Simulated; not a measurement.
## Absorbers for cryogenic calorimeters

Screening note. A cold calorimeter or bolometer resolves small energies when its absorber holds little heat, and in an insulator that falls as (T/Θ)³.

Si serves as the reference. A cube of 1 mm edge at 0.3 K; all rows have a gap at this level.

Methods, by column: Debye temperature: PBEsol, elastic tensor, Hill average; volume per atom, density: PBEsol, relaxed cell.

Working rules: C per volume = 1944 J/(K·mol)(T/Θ)³/(0.6022 V) = 3228 (T/Θ)³/V; thermodynamic noise = √(k_B T² C_total); relative noise = noise/noise_ref.

| crystal | Debye temperature (K) | V (Å³/atom) | density (g/cm³) | C (J/K per cm³) | noise (eV) | noise (relative) |
|---|---|---|---|---|---|---|
| LiTaO3 (R3c) | 519 | 10.50 | 7.46 | 5.938e-8 | 53.62 | 1.82 |
| Si (diamond type), reference | 624 | 20.05 | 2.33 | 1.789e-8 | 29.43 | 1.00 |
| ZnSnO3 (R3c) | 497 | 11.27 | 6.84 | 6.299e-8 | 55.22 | 1.88 |
| Si2N2O (Cmc2₁, oS20) | 830 | 11.97 | 2.78 | 1.273e-8 | 24.83 | 0.84 |
| sapphire (α-Al2O3) | 1000 | 8.56 | 3.95 | 1.018e-8 | 22.20 | 0.75 |

Runs started from generated or typed cells of the structure named: LiTaO3; Si; ZnSnO3; sapphire. Whether these are the forms stable at ambient conditions was not checked: Si2N2O (Cmc2₁, oS20). Spin–orbit coupling is left out unless named.

For ZnSnO3, step by step:

- C = 3228 × (0.3/497)³/11.27 = 6.299e-8 J/K per cm³
- noise: 0.3 × √(1.3806×10⁻²³ × 6.299e-8 × 0.00100)/1.602×10⁻¹⁹ = 55.22 eV
- relative noise: 55.22/29.43 = 1.88

In order of relative noise, lowest first: sapphire (0.75 ± 0.045), Si2N2O (Cmc2₁, oS20) (0.84 ± 0.051), Si (1.00 ± 0.060), LiTaO3 (1.82 ± 0.11) ≈ ZnSnO3 (1.88 ± 0.11). The ± follows from allowances picked for this note (Debye temperature 4 %, volume per atom 1 %), carried to first order and added in quadrature, each row's own inputs moving alone; ≈ joins neighbours closer than their two ± added in quadrature. 2 of the 4 others clearly beat the reference on this figure.

Wanted are low relative noise and high density; no other row betters these on both counts: sapphire (0.75, 3.95); LiTaO3 (1.82, 7.46). The reference is off the front.

Θ comes from averaged elastic constants. Free carriers, two-level defects, nuclear spins and metal films add heat capacity that the Debye law lacks. Where several phases of a formula are at hand, those over 0.1 eV/atom above the lowest were not drawn (by r²SCAN where it compared them, else by the largest value; a layered or molecular lowest phase counts only with a dispersion term); other phases could lie lower still. Values belong to the structures named, which need not be the stable ones; other polymorphs differ. The rows are a sample and no shortlist: familiar crystals first, some related and some not, whatever their agreement with measurement; tables with many equal figures were not kept. Limits of the draw: gap over 1 eV but for Si, Ge and GaAs, no magnets; for moduli and speeds, an anisotropy index under 2.5, no layered crystals; no unfamiliar magnets, and cubic perovskites only if shown or known to be stable. As a rule kept out of such tables: 4f compounds, open-shell compounds run without a Hubbard term, cells found unstable in the tests at hand, cells close to a higher symmetry, and runs set to a pressure or over 12 % in volume from the crystal's fullest run.
